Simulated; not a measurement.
# Migration: Al started in the widest void in zincblende BN, 65 atoms, charge +2

Method: DFT, PBEsol, PAW, plane waves.

Command:

```sh
dft run in.yaml --threads 4 --pin off --max-ram 42750MiB --runs-dir r --events-out ev --progress --plain --backend cuda --devices 0, --max-vram 37GiB
```

The input less its lattice and atoms (starting moments on atoms near the defect: 1 μB in all):

```yaml
crystal:
  symmetry: { detect: false }
kpoints:
  mp_grid: { grid: [1, 1, 1], shift: [0.25, 0.25, 0.25] }
hamiltonian:
  xc: pbesol
total_charge: 2
magnetization:
  spin_polarized: true
scf:
  occupations: { method: fermi_dirac, width: 0.01 }
neb:
  images: 5
  f_tol: 0.06
  max_iterations: 90
  relax_end_points: true
```

First end, relaxed:

```xyz
65
Lattice="7.2116 0.0000 0.0000 0.0000 7.2116 0.0000 0.0000 0.0000 7.2116" Properties=species:S:1:pos:R:3 pbc="T T T"
B     7.2037    7.2107    0.0050
B     7.1619    7.1717    3.6135
B     7.2085    3.6104    7.1879
B     7.1923    3.6216    3.6234
B     3.5998    7.2058    7.2070
B     3.5769    7.1759    3.6425
B     3.6437    3.6605    7.1584
B     3.6823    3.7516    3.7034
B     1.7871    1.7825    7.1879
B     1.6140    1.6040    3.7771
B     1.8022    5.4334    7.2031
B     1.7680    5.4183    3.6359
B     5.4435    1.8118    7.1712
B     5.4263    1.7831    3.6157
B     5.4130    5.4335    7.2019
B     5.4131    5.4347    3.6012
B     1.7620    7.1757    1.8236
B     1.7868    7.1731    5.4521
B     1.7077    3.7450    1.7246
B     1.7818    3.6220    5.4225
B     5.4075    7.2049    1.8027
B     5.3969    0.0008    5.4104
B     5.4575    3.6595    1.7605
B     5.4288    3.6128    5.4071
B     7.1988    1.7862    1.7805
B     7.1710    1.8000    5.4434
B     7.1815    5.4301    1.8070
B     7.1988    5.4092    5.4163
B     4.0827    2.1136    1.3164
B     3.6211    1.7892    5.4155
B     3.6231    5.4440    1.7816
B     3.5965    5.4328    5.4349
N     0.9061    0.9025    0.9101
N     0.7986    0.8336    4.6099
N     0.8706    4.5505    0.8759
N     0.8924    4.5038    4.5153
N     4.5674    0.8558    0.8416
N     4.4970    0.9038    4.5018
N     4.5195    4.5468    0.8881
N     4.5356    4.5533    4.5392
N     2.7181    2.7576    0.8203
N     2.6965    2.6978    4.5289
N     2.6988    6.3211    0.9145
N     2.6918    6.2845    4.5436
N     6.3480    2.7189    0.8872
N     6.3093    2.7071    4.5062
N     6.3073    6.3198    0.9069
N     6.2898    6.3041    4.5161
N     2.5388    0.7470    2.8657
N     2.7027    0.9014    6.3137
N     2.7045    4.5196    2.7069
N     2.7035    4.5269    6.3033
N     6.3052    0.9001    2.7057
N     6.3099    0.9030    6.3099
N     6.3165    4.5244    2.7048
N     6.3110    4.5136    6.3094
N     0.8787    2.6903    2.7123
N     0.9017    2.7073    6.3098
N     0.8639    6.2832    2.7153
N     0.8922    6.3037    6.3299
N     4.5864    2.7566    2.6904
N     4.5211    2.7210    6.2718
N     4.4940    6.3218    2.7100
N     4.5020    6.3215    6.3120
Al    2.7849    2.4284    2.6255
```

The last end differs by the jump below and was relaxed too.

Atom 65 (Al) jumps. The converged band:

```
image  path length (Å)  energy (eV)  x of the mover (Å)  y (Å)  z (Å)
    0             0.00        0.000               2.785  2.428  2.625
    1             0.53        0.314               2.604  2.478  2.632
    2             1.05        0.130               2.456  2.569  2.732
    3             1.58        0.226               2.359  2.778  2.899
    4             2.10        0.848               2.109  3.057  3.166
    5             2.50        0.441               1.908  3.253  3.386
    6             2.90        0.142               1.759  3.355  3.560
```

Highest image (4):

```xyz
65
Lattice="7.2116 0.0000 0.0000 0.0000 7.2116 0.0000 0.0000 0.0000 7.2116" Properties=species:S:1:pos:R:3 pbc="T T T"
B     7.1971    0.0010    7.1993
B     7.2104    0.0028    3.6029
B     7.1401    3.6073    7.1513
B     7.1109    3.6472    3.5364
B     3.6031    7.2096    0.0270
B     3.6507    7.1994    3.6313
B     3.6092    3.6302    7.2062
B     3.8638    3.7467    3.6327
B     1.7760    1.7626    7.1955
B     2.0700    1.3818    3.9893
B     1.8006    5.4516    7.1850
B     1.8292    5.4632    3.6229
B     5.3867    1.8089    7.2001
B     5.4278    1.7934    3.6162
B     5.4038    5.4287    7.2049
B     5.4347    5.4686    3.6005
B     1.7861    0.0041    1.8022
B     1.8052    7.1827    5.4548
B     1.5075    3.5512    1.4124
B     1.8026    3.6068    5.4794
B     5.4027    0.0187    1.8050
B     5.4287    7.2113    5.4184
B     5.4001    3.6370    1.7614
B     5.4339    3.6106    5.4223
B     7.1200    1.7750    1.7246
B     7.1959    1.8019    5.4069
B     7.1791    5.4572    1.7876
B     0.0039    5.4118    5.3960
B     3.6110    1.8015    1.8003
B     3.6765    1.7570    5.4918
B     3.6319    5.4475    1.7896
B     3.6172    5.4331    5.4361
N     0.8849    0.8974    0.8944
N     0.8665    0.8452    4.5750
N     0.8341    4.6066    0.7971
N     0.9362    4.4702    4.4618
N     4.4925    0.9236    0.9151
N     4.5431    0.8994    4.5257
N     4.4973    4.5269    0.8933
N     4.5802    4.5644    4.5603
N     2.6597    2.7214    0.8863
N     2.7900    2.6517    4.6842
N     2.6997    6.3199    0.9176
N     2.7212    6.3163    4.5372
N     6.2475    2.7102    0.8465
N     6.3172    2.7156    4.4887
N     6.2937    6.3395    0.8958
N     6.3333    6.3199    4.5068
N     2.7374    0.8841    2.7269
N     2.7135    0.8849    6.3540
N     2.8083    4.6091    2.7711
N     2.7074    4.5242    6.3188
N     6.3065    0.9104    2.7016
N     6.3033    0.9128    6.3130
N     6.2683    4.5696    2.6844
N     6.3068    4.5234    6.2870
N     0.6378    2.8459    2.4327
N     0.8846    2.7044    6.3119
N     0.9095    6.3214    2.7063
N     0.9012    6.3059    6.3068
N     4.5237    2.7340    2.7149
N     4.5210    2.7163    6.3300
N     4.5278    6.3360    2.7097
N     4.5113    6.3274    6.3257
Al    2.1086    3.0569    3.1664
```

(1) What are the barriers forward and back?

Time: 97 s of wall time on one NVIDIA H100 with 4 processor threads, on a host shared with other runs; peak host memory 1.5 GiB.

## Answers

(1) 0.848 eV forward and 0.706 eV back, at the single k point (¼, ¼, ¼) without its symmetry partners and without charge corrections. The two differ because the ends are different sites or relaxed into different distortions; from the lower end the barrier is the larger one. The one k point singles out an axis, so the ends can be distorted along it and jumps that symmetry makes equal can differ. The highest image climbed; that it is a first-order saddle isn't proved.
